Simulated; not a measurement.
A starting guess for Ag:

```xyz
7
Lattice="5.1830 0.0000 0.0000 -2.5915 4.4886 0.0000 0.0000 0.0000 5.1451" Properties=species:S:1:pos:R:3 pbc="T T T"
Ag     0.0000     0.0000     1.3394
Ag     0.0000     0.0000     3.8057
Ag     0.0000     2.9924     2.5726
Ag     2.5915     1.4962     2.5726
Ag    -1.2958     2.2443     0.0000
Ag     2.5915     0.0000     0.0000
Ag     1.2958     2.2443     0.0000
```

Question: What pressure and largest force component does plane-wave PAW r²SCAN find here?

Answer: 7.4 GPa and 0.85 eV/Å.

Question: Cell and atoms are relaxed under the start's symmetry. What changes?

Answer: The volume grows by 6.8 % and the energy changes by -30 meV/atom; space group P6/mmm. Structure at the end of this first relaxation, on a coarse k-mesh:
```xyz
7
Lattice="5.3234 0.0000 0.0000 -2.6617 4.6102 0.0000 0.0000 0.0000 5.2110" Properties=species:S:1:pos:R:3 pbc="T T T"
Ag     0.0000     0.0000     1.3188
Ag     0.0000     0.0000     3.8921
Ag     0.0000     3.0735     2.6055
Ag     2.6617     1.5367     2.6055
Ag    -1.3309     2.3051     0.0000
Ag     2.6617     0.0000     0.0000
Ag     1.3309     2.3051     0.0000
```

The start of the workflow was typed in or built on a structure type; neither database checked (COD, Materials Project) lists it. It is not the phase usual at ambient conditions (space group No. 225). The r²SCAN relaxation kept the symmetry of its start; whether a distortion lowers the energy is not shown. The run is not spin-polarised.

Potentials: the earlier of the program's two PAW sets. The files were generated under PBE; for other functionals the program regenerates the frozen cores, and for LDA and PBEsol the local potential too.
